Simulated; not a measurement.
Crystals of one structure type (anti-fluorite), relaxed and computed with PBEsol in a plane-wave PAW code.

```
crystal  a (Å)  gap (eV)  Θ_D (K)  ΔH_f (eV/atom)  B₀ by P(V) fit (GPa)  electron conductivity mass (mₑ)
-------  -----  --------  -------  --------------  --------------------  -------------------------------
K2O      6.335      1.87      288           -1.04                  30.9                             0.39
K2S      7.336      2.35      241           -1.08                  20.0                             0.35
K2Se     7.611      2.11      192           -1.09                  17.4                             0.31
K2Te     8.092      2.16      155           -1.00                  14.3                             0.29
```

Standing as an ambient phase not checked: K2Se, anti-fluorite; K2Te, anti-fluorite. All cells were relaxed under the symmetry of their starts (and spin orders); stability against distortions was not tested throughout. Spin–orbit coupling is left out wherever it is not named.

Potentials: the later of the program's two PAW sets.

Formation energies count from the lowest solids of the elements computed at the same level, not from gases.
